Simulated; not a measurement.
KMgH₃ (cubic perovskite, Pm-3m), PBEsol (plane waves, PAW). The conduction-band minimum lies at R, with 1 equivalent valley. Second derivatives d²E/dk² of the lowest band at one valley (eV·Å²), along Cartesian directions:

```tsv
direction	d²E/dk²
[100]	21.79
[010]	21.79
[001]	21.79
[110]	21.79
[101]	21.79
[011]	21.79
```

Task: Find the principal effective masses, the density-of-states mass and the conductivity mass.

Result: Off-diagonal terms follow from H_xy = H[110] − (H_xx + H_yy)/2, and m*/mₑ = 7.620 eV·Å² over each eigenvalue: 0.35, 0.35, 0.35. One valley's DOS mass (m₁m₂m₃)^(1/3) = 0.35, conductivity mass 3/(Σ 1/mᵢ) = 0.35 mₑ.

Task: What effective density of states Nc follows at 300 K for parabolic valleys?

Result: Nc = 2.509e19 × 1 × (0.35)^(3/2) ≈ 5.2e18 cm⁻³.

The workflow started from a Materials Project entry (that database holds measured and hypothetical structures alike); the Crystallography Open Database files this formula in space group No. 221, but the cells were not matched. Its standing as an ambient phase is unchecked. The PBEsol relaxation kept the symmetry of its start; its stability against distortions is not shown here.

Potentials: the later of the program's two PAW sets.

Edges and masses are those of Kohn–Sham bands, whose gap is no quasiparticle gap.
